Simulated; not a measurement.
Starting cell, hypothetical W2N (space group P4/mmm):

```yaml
crystal:
  lattice:
    - [2.94052, 0.00000, 0.00000]
    - [0.00000, 2.94052, 0.00000]
    - [0.00000, 0.00000, 8.25832]
  atoms:
    - { symbol: W, position: [0.00000, 0.00000, 0.00000] }
    - { symbol: W, position: [0.00000, 0.00000, 0.50000] }
    - { symbol: W, position: [0.50000, 0.50000, 0.25000] }
    - { symbol: W, position: [0.50000, 0.50000, 0.75000] }
    - { symbol: N, position: [0.50000, 0.50000, 0.00000] }
    - { symbol: N, position: [0.50000, 0.50000, 0.50000] }
```

A phonon eigenvector at Z = (0.0, 0.0, 0.5) is frozen into this cell: atom i moves by Q times the vector below, so Q is the largest atomic displacement, in Å. The cell is held. (q is in reciprocal vectors of the primitive cell; the cell shown is doubled to hold the pattern.)

```csv
atom,x,y,z
W1,0.000,0.000,-0.007
W2,0.000,0.000,0.007
N5,0.000,0.000,-1.000
N6,0.000,0.000,1.000
```

Atoms not listed stay in place.

Computed with LDA (plane waves to 420 eV, PAW, scalar-relativistic). k mesh 16×16×6 (Γ-centred), Fermi-Dirac smearing 0.05 eV. E stands for the smeared free energy. With partly filled bands, energies and forces of such displacements shift with the k mesh and the smearing. Spin-orbit coupling is left out, though W is heavy. The relaxation of W2N began in P4/nmm and ended in this group. W2N is run without spin polarisation. W2N was placed on the given prototype; in this space group it isn't among the measured cells at hand, so it is a hypothetical phase, unless it forms under other conditions. W2N was relaxed with its symmetry unable to fall, and the result is a saddle point, not a minimum: it has imaginary phonons at q = (0.5, 0.5, 0.0), the largest near 200i cm⁻¹. ΔE is measured from the undisplaced structure.

The scan covers Q from -0.280 to 0.280 Å in 13 points.

Question: What is the energy change at Q = 0.280 Å?

Answer: 2291 meV/cell.

Question: What harmonic wavenumber does the curvature at Q = 0 give?

Answer: 709 cm⁻¹.

(For displaced atoms, the force is minus the slope of the energy, and its curvature is a force constant, which sets phonon frequencies.)
